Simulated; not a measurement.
Total density of states per atom from the unnamed program at the r²SCAN level (PAW), in 0.25 eV bins, energy from the Fermi level:

```tsv
E (eV)	states/eV/atom
-7.85	0.27
-7.60	0.35
-7.35	0.48
-7.10	0.40
-6.85	0.32
-6.60	0.33
-6.35	0.35
-6.10	0.39
-5.85	0.39
-5.60	0.35
-5.35	0.30
-5.10	0.39
-4.85	0.58
-4.60	0.66
-4.35	0.61
-4.10	0.64
-3.85	0.72
-3.60	1.06
-3.35	0.91
-3.10	0.52
-2.85	0.31
-2.60	0.23
-2.35	0.19
-2.10	0.21
-1.85	0.22
-1.60	0.30
-1.35	0.38
-1.10	0.42
-0.85	0.37
-0.60	0.41
-0.35	0.32
-0.10	0.29
0.15	0.26
0.40	0.30
0.65	0.37
0.90	0.39
1.15	0.42
1.40	0.53
1.65	0.34
1.90	0.22
2.15	0.45
2.40	0.49
2.65	0.43
2.90	0.51
3.15	0.62
3.40	0.60
3.65	0.54
3.90	0.47
4.15	0.43
4.40	0.43
4.65	0.53
```

Question: Which compound is it?
(A) Si3N4, P6_3/m (Si on 6h, N on 2d, N on 6h)
(B) AlBPd3, cubic perovskite
(C) ReSiB, Cmcm (Si on 4c, B on 4c, Re on 4c)
(D) ReW, CsCl type

Answer: C, ReSiB, Cmcm (Si on 4c, B on 4c, Re on 4c). Within 0.5 eV of the Fermi level: Re 5d 61 %, B 2p 17 %, Si 3p 8 %. Projections are on Löwdin-orthogonalised atomic valence shells; empty p or d shells of many metals are not among them.

The start of the workflow was typed in or built on a structure type; neither database checked (COD, Materials Project) lists it. Its standing as an ambient phase is unchecked. Symmetry was held in the r²SCAN relaxation; whether a distortion lowers the energy is not shown. No spin polarisation was allowed. Spin–orbit coupling is left out wherever it is not named.

Potentials: the earlier of the program's two PAW sets. The files were generated under PBE; for other functionals the program regenerates the frozen cores, and for LDA and PBEsol the local potential too.
